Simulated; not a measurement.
Input:

TlBr:
```xyz
2
Lattice="3.9802 0.0000 0.0000 0.0000 3.9802 0.0000 0.0000 0.0000 3.9802" Properties=species:S:1:pos:R:3 pbc="T T T"
Tl     0.0000     0.0000     0.0000
Br     1.9901     1.9901     1.9901
```

This is the PBE+D3(BJ)-relaxed structure.

**Question.** All from plane-wave PAW PBE+D3(BJ), unless another level is named. Predict the Bader charges.

**Answer.** Tl +0.65, Br -0.65 e.

**Question.** What about the Born charges (a third of the trace)?

**Answer.** Tl +2.11, Br -2.11 e.

**Question.** Next, the electronic dielectric constant ε∞ (DFPT)?

**Answer.** 6.04.

**Question.** Predict the static dielectric constant ε0 (ions relaxed, cell fixed).

**Answer.** 48.8.

Space group Pm-3m (CsCl type). Symmetry was held in the PBE+D3(BJ) relaxation; phonons on a q-mesh show no instability. Spin–orbit coupling is left out wherever it is not named.

Potentials: the later of the program's two PAW sets.
